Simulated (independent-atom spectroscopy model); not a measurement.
Simulated: specular X-ray reflectivity by Parratt recursion with Névot-Croce roughness and Henke factors; no beam divergence or background; θ is the grazing angle of incidence, not 2θ. Photon energy 17479.3 eV (λ = 0.7093 Å).

Problem. A film of Nb lies on InP (density 4.81 g/cm³, roughness 0.4 nm). What thickness, density and surface roughness give this curve?

```tsv
θ (°)	log₁₀ R
0.06	-0.01
0.07	-0.01
0.08	-0.01
0.09	-0.01
0.1	-0.01
0.11	-0.01
0.12	-0.01
0.13	-0.02
0.14	-0.02
0.15	-0.03
0.16	-0.03
0.17	-0.07
0.18	-0.58
0.19	-0.98
0.2	-0.74
0.21	-1.46
0.22	-1.13
0.23	-1.33
0.24	-1.91
0.25	-1.41
0.26	-1.79
0.27	-2.19
0.28	-1.71
0.29	-2.00
0.3	-2.65
0.31	-2.04
0.32	-2.11
0.33	-2.90
0.34	-2.48
0.35	-2.26
0.36	-2.71
0.37	-3.18
0.38	-2.54
0.39	-2.61
0.4	-3.41
0.41	-3.09
0.42	-2.73
0.43	-3.02
0.44	-4.01
0.45	-3.14
```

Solution. The curve was made with thickness 50.3 nm, density 8.12 g/cm³ and roughness 0.83 nm. In a fit the fringe spacing fixes the thickness, the fringe contrast, and the critical angle where the film's is the higher one, the density, and the decay at high angle the roughness. Three successive clear minima on this grid, from 0.37° to 0.44°, give λ/(2Δsin θ) ≈ 58 nm without a refraction correction.
